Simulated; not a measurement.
BaF₂:
```
BaF2
1.0
    6.64280     0.00000     0.00000
    0.00000     4.01359     0.00000
    0.00000     0.00000     7.85732
Ba F
4 8
Cartesian
  1.65966   3.01019   0.89959
  4.98314   1.00340   6.95772
  1.66174   1.00340   4.82825
  4.98106   3.01019   3.02906
  0.18444   1.00340   2.61599
  6.45836   3.01019   5.24132
  3.13696   3.01019   6.54465
  3.50584   1.00340   1.31267
  4.25978   1.00340   4.48074
  2.38302   3.01019   3.37658
  5.70442   3.01019   0.55208
  0.93838   1.00340   7.30524
```

Relaxed with PBEsol. Special points in fractions of this cell's reciprocal vectors: Γ (0.000, 0.000, 0.000); X (0.500, 0.000, 0.000); S (0.500, 0.500, 0.000); Y (0.000, 0.500, 0.000); Z (0.000, 0.000, 0.500); U (0.500, 0.000, 0.500); R (0.500, 0.500, 0.500); T (0.000, 0.500, 0.500).

### Question
List the band energies nearest the valence-band maximum at these points for the unnamed program at the PBEsol with spin–orbit coupling level (PAW).

### Answer
In eV from the valence-band maximum; about four levels below and three above (degenerate sets whole), none deeper than 8.9 eV; points with the same levels are listed once.

```tsv
k	below	above
Γ	-0.05 -0.05 0.00 0.00	7.02 7.02 7.09 7.09
X	-0.12 -0.12 -0.12 -0.12	7.80 7.80 7.80 7.80
S	-0.21 -0.21 -0.21 -0.21 -0.20 -0.20 -0.20 -0.20	8.50 8.50 8.50 8.50
Y	-0.13 -0.13 -0.13 -0.13	8.09 8.09 8.09 8.09
Z	-0.13 -0.13 -0.13 -0.13	7.64 7.64 7.64 7.64
U	-0.21 -0.21 -0.21 -0.21	8.02 8.02 8.02 8.02
R	-0.15 -0.15 -0.15 -0.15	8.37 8.37 8.37 8.37 8.37 8.37 8.37 8.37
T	-0.26 -0.26 -0.26 -0.26	7.96 7.96 7.96 7.96
```

Space group Pnma. The workflow started from a Materials Project entry (that database holds measured and hypothetical structures alike); the Crystallography Open Database copy checked does not list it. It is not the phase usual at ambient conditions (space group No. 225). The PBEsol relaxation kept the symmetry of its start; its stability against distortions is not shown here.

Potentials: the later of the program's two PAW sets.
